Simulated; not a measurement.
## Calculated with an electronic-structure code: CrCoN, settings compared

The input file (plane waves):

```yaml
crystal:
  lattice:
    - [5.474587, 0.0, 0.0]
    - [-2.737294, 4.741134, 0.0]
    - [0.0, 0.0, 3.278293]
  atoms:
    - { symbol: Co, position: [0.2515, 0.0, 0.0] }
    - { symbol: Co, position: [0.7485, 0.7485, 0.0] }
    - { symbol: Co, position: [0.0, 0.2515, 0.0] }
    - { symbol: Cr, position: [0.5729, 0.0, 0.5] }
    - { symbol: Cr, position: [0.4271, 0.4271, 0.5] }
    - { symbol: Cr, position: [0.0, 0.5729, 0.5] }
    - { symbol: "N", position: [0.0, 0.0, 0.5] }
    - { symbol: "N", position: [0.3333, 0.6667, 0.0] }
    - { symbol: "N", position: [0.6667, 0.3333, 0.0] }
  symmetry: { tolerance: 0.0003 }
kpoints:
  mp_grid: { grid: [4, 4, 6], shift: [0, 0, 0] }
magnetization:
  spin_polarized: false
scf:
  occupations: { method: fermi_dirac }
hamiltonian:
  pseudopotentials: { kind: paw }
  xc: pbe
basis:
  ecutwfc: 420
output:
  forces: true
  stress: true
  eigenvalues: true
```

Run with:

```bash
dft run input.yaml --threads 1 --pin off --max-ram 2560MiB --backend cpu --events-out ev --progress --plain --runs-dir out
```

Origin of the cell: a known structure type with other elements, at an estimated volume, so it need not be a known compound.

The smearing width isn't typed, so it takes its default of 0.1 eV.

Output of this run (shortened):

```
SCF iter   1: F=—  HF=-26659.458017 eV  Δρ=1.33e-2  dr2=1.30e-1
SCF iter   2: F=—  HF=-26659.452014 eV  Δρ=6.19e-3  dr2=3.04e-2
SCF iter   3: F=—  HF=-26659.451153 eV  Δρ=1.38e-3  dr2=1.26e-3
SCF iter   4: F=—  HF=-26659.451021 eV  Δρ=4.14e-4  dr2=2.01e-4
SCF iter   5: F=—  HF=-26659.450989 eV  Δρ=1.46e-4  dr2=2.11e-5
SCF iter   6: F=—  HF=-26659.450994 eV  Δρ=4.45e-5  dr2=1.65e-6
SCF iter   7: F=—  HF=-26659.450994 eV  Δρ=4.43e-5  dr2=1.42e-6
SCF iter   8: F=-26659.450994 eV  HF=-26659.450994 eV  Δρ=8.45e-6  dr2=9.62e-8
SCF 1 converged in 8 iterations: F = -26659.450994 eV  dr2 = 9.62e-8
SCF converged after 8 iterations
Free energy (F): -26659.450994 eV
Harris-Foulkes:  -26659.450994 eV  (|F-HF|=7.83e-8)
Internal energy: -26659.017705 eV  (E = F + TS)
E sigma→0 (E₀):  -26659.234349 eV
Entropy (-TS):   -0.433289 eV (-48.143 meV/atom)
Fermi energy:    18.411047 eV
--- Per-component energies (eV) ---
  E_band       = -1127.057534
  E_kinetic    = 2771.179755
  E_local      = -13244.261078  (includes V_loc(G=0)·N_el)
  E_nonlocal   = 1753.208145
  E_hartree    = 5610.174777
  E_xc         = -1070.730748
  E_vxc        = -1372.293542  (∫ρ·V_xc dr)
  E_paw        = -8519.416877  (= ΣΔE_a)
  E_vpaw       = -2255.240620  (= ΣTr[D̂ρ^β])
  E_aug_tail   = 0.001441  (compensation charges beyond the density's cutoff)
  E_ewald      = -13959.173119
  E_smearing   = -0.433289  (= −TS)
  Σ components = -26659.450994   (vs F -26659.450994, Δ=0.00e0)
--- Forces (eV/Å), atoms counted from 1 ---
  atom   1  Co     1.142747     0.000000     0.000000
  atom   2  Co    -0.571373    -0.989648    -0.000000
  atom   3  Co    -0.571373     0.989648     0.000000
  atom   4  Cr     1.321251     0.000000     0.000000
  atom   5  Cr    -0.660625    -1.144237    -0.000000
  atom   6  Cr    -0.660626     1.144237    -0.000000
  atom   7  N      0.000000     0.000000    -0.000000
  atom   8  N      0.000000     0.000000     0.000000
  atom   9  N      0.000000     0.000000     0.000000
  max |Σ_I F_I| component: 4.13e-16 eV/Å
--- Stress (GPa, compression-positive) ---
      -22.311553      -0.000000      -0.000000
       -0.000000     -22.311553      -0.000000
       -0.000000      -0.000000     -12.818721
  P = ⅓ Tr σ = -19.1473 GPa (-191.473 kbar)
```

The same input was run again with these changes:

1. `hamiltonian.hubbard` default → { sites: [{ species: Cr, l: d, u_eff: 5.0 }], double_counting: fll }; `basis.xc_grid` default → 4; `accuracy` default → low
2. `total_charge` default → 1; `basis.ecutrho_ratio` default → 6; `kpoints.mp_grid.grid` [4, 4, 6] → [1, 1, 2]
3. `scf.initial_density.chi_scale` default → 0.3; `basis.ecutwfc` 420 → "14.7 Ry"
4. `hamiltonian.hubbard` default → { sites: [{ species: Co, l: d, u_eff: -5.0 }] }; `scf.max_iter` default → 75

| run | end | SCF iterations | P (GPa) | max force component (eV/Å) | moment (μB) | ΔE(σ→0) (meV/atom) |
| --- | --- | --- | --- | --- | --- | --- |
| base | converged | 8 | -19.15 | 1.321 | – | 0 |
| 1 | converged | 21 | -5.19 | 1.249 | – | – |
| 2 | converged | 13 | – | 0.638 | – | – |
| 3 | converged | 13 | -55.89 | 1.236 | – | 10837.68 |
| 4 | converged | 16 | -17.29 | 1.311 | – | – |

Energies are compared only where functional, datasets, charge and starting cell are the same.

Not properties of the system: run 1 (too coarse or loose: `accuracy` = low), run 2 (too coarse or loose: `kpoints.mp_grid.grid` = [1, 1, 2]), run 3 (too coarse or loose: `basis.ecutwfc` = "14.7 Ry"), run 4 (a negative U).

Caveats of the base run: no spin polarisation, so a magnetic state may lie lower; the k mesh is coarse if the cell is a metal.

Run 2: charged cell with a uniform background, whose pressure depends on convention.
Run 3: the cutoff lies below the datasets' advice.

Time of the base run: 3 s on 1 thread of AMD EPYC 9R45 96-Core Processor (Zen 5), with other jobs on the host, peak memory 0.41 GiB, from the program's own first density.
